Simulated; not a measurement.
### Question
Each is relaxed and computed with plane-wave PAW PBE. Which is the only metal?
(A) ZnS, NiAs type
(B) NiSb, NiAs type
(C) NiO, nearly rock salt
(D) CdS, NiAs type

### Answer
B, NiSb, NiAs type. NiSb: metal; CdS: gap 0.55 eV (direct); ZnS: gap 0.40 eV (indirect); NiO: gap 0.94 eV (indirect). Spin orders computed, not proven ground states: NiO, nearly rock salt antiferromagnetic. Constructed cells (a structure type filled with these elements, in neither database checked): CdS, NiAs type; ZnS, NiAs type. Not the usual ambient phase: CdS, NiAs type; ZnS, NiAs type. All cells were relaxed under the symmetry of their starts (and spin orders); stability against distortions was not tested throughout. Rows with no word on spin ran without spin polarisation. No Hubbard U is applied. Spin–orbit coupling is left out wherever it is not named.

Potentials: the later of the program's two PAW sets.
